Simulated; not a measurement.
## Convergence of Co$_{3}$W with the occupation rule

Level of theory: DFT r2SCAN, scalar-relativistic, plane waves, PAW.

```xyz
4
Lattice="3.5669 0.0000 0.0000 0.0000 3.5669 0.0000 0.0000 0.0000 3.5669" Properties=species:S:1:pos:R:3 pbc="T T T"
Co    1.7834    1.7834    0.0000
Co    1.7834    0.0000    1.7834
Co    0.0000    1.7834    1.7834
W     0.0000    0.0000    0.0000
```

```
plane-wave cutoff                               : 500 eV
Γ-centred k-mesh                                : 12×12×12
list of starting moments (μB, in atom order)    : -0.54 -0.54 -0.54 0.21
check for lower electronic states after the SCF : asked for but not made
```

The atoms stay fixed while the occupation rule is varied. ΔE is the energy extrapolated to zero smearing, less that of the reference run (12×12×12 Γ-centred mesh, Gaussian smearing 0.1 eV). The cell isn't necessarily relaxed at this level. Spin–orbit coupling is left out. Pressure is positive in compression.

```tsv
rule, width (eV)	ΔE (meV/atom)	ΔF, free energy (meV/atom)	P (GPa)	cell moment (μB)
Gaussian 0.1	0.00	0.00	-0.55	-1.03
Gaussian 0.2	?	?	?	?
Gaussian 0.5	?	?	?	?
Fermi–Dirac 0.02	0.02	0.60	-0.56	-1.03
Fermi–Dirac 0.05	0.02	-0.52	-0.53	-1.03
Fermi–Dirac 0.1	0.92	-5.05	-0.40	-1.05
Fermi–Dirac 0.3	?	?	?	?
Fermi–Dirac 0.5	?	?	?	?
Methfessel–Paxton 0.02	0.03	0.83	-0.57	-1.03
Methfessel–Paxton 0.05	0.03	0.82	-0.57	-1.03
Methfessel–Paxton 0.3	-0.06	2.49	-0.65	-1.00
cold 0.3	-2.45	1.66	-0.31	-1.11
tetrahedron	0.17	0.97	-0.56	-1.01
```

Fill in the withheld rows.

The withheld rows:

```tsv
rule, width (eV)	ΔE (meV/atom)	ΔF, free energy (meV/atom)	P (GPa)	cell moment (μB)
Gaussian 0.2	0.11	-2.42	-0.48	-1.04
Gaussian 0.5	11.2	-28.3	-0.04	-1.05
Fermi–Dirac 0.3	35.0	-102	1.46	-0.86
Fermi–Dirac 0.5	74.5	-378	7.42	0.00
```

Run times: 13 timed runs behind this (r2SCAN single point; inputs of 4 atoms) took 36 s to 3.5 min of wall time each (median 40 s), on one thread of Intel Xeon 6975P-C (Granite Rapids) or Intel Xeon Platinum 8488C (Sapphire Rapids). Launch command: `dft run input.yaml --threads 1 --pin off --max-ram 2560MiB --backend cpu --events-out ev --progress --plain --runs-dir out`. The hosts were shared with other jobs. The program was a development build.
